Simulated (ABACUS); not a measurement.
A self-consistent single point of AlN (P2_1, 4 atoms in the cell; from Materials Project mp-661, changed as shown).

```xyz
4
Lattice="3.1286 0.0000 0.0000 -1.5487 2.6823 0.0000 0.0000 0.0000 5.0170" Properties=species:S:1:pos:R:3 pbc="T T T"
Al     1.5695     0.8941     2.5049
Al     0.0104     1.7882     5.0134
N      1.5695     0.8941     4.4185
N      0.0104     1.7882     1.9100
```

Computed with PBE, PseudoDojo 0.5 standard norm-conserving PBE (tails mended) pseudopotentials (plane waves; ABACUS).

ABACUS settings:

| setting | value |
|---|---|
| KPT | Gamma 10 10 6 0 0 0 |
| basis_type | pw |
| dft_functional | PBE |
| ecutwfc | 84 Ry |
| smearing_method | fixed |
| potentials | PseudoDojo 0.5 standard norm-conserving PBE (tails mended) |
| symmetry | 1 |
| symmetry_prec | 1e-05 |
| ks_solver | dav_subspace |
| scf_nmax | 100 |
| scf_thr | 1.0e-09 Ry |
| mixing_type | broyden |
| mixing_beta | 0.7 |

Results:

- Number of valence electrons = 16
- Number of bands = 18
- Number of k-points after the program's reduction = 208
- Number of plane waves (most at a k-point) = 3719
- Number of SCF iterations = 9
- FFT grid = 36 × 36 × 60
- Free energy E − TS = -696.2995 eV
- Top of the valence band (on the code's own zero) = 7.03 eV
- Gap on the k-point mesh = 4.15 eV
- Pressure = 1.97 GPa
- Largest force (vector length) = 0.135 eV/Å

Forces (eV/Å):
```csv
atom,Fx,Fy,Fz
Al1,0.051,0.092,0.053
Al2,-0.051,-0.092,0.053
N3,0.060,0.108,-0.053
N4,-0.060,-0.108,-0.053
```

Stress (GPa, positive for compression):
```
 0.92  -1.03   0.00
-1.03   4.50   0.00
 0.00   0.00   0.48
```

The gap is read on the k-point mesh of the run and can differ from the gap over the whole zone at this level.

For comparison: a first run was changed to give this one (lattice vector b scaled by 0.99), and from it to this one the free energy goes up by 1.7 meV/atom, the pressure goes from -0.09 to 1.97 GPa, the largest force goes from 0.003 to 0.135 eV/Å and the gap on the mesh goes from 4.055 to 4.152 eV.

The structure comes from a collection of computed structures, made at another level of theory; the collection holds predicted forms beside known ones.

Cost on one core: roughly 5 core-minutes.

“Tails mended”: in these copies of the files the far tail of each local potential was reset to the Coulomb form.
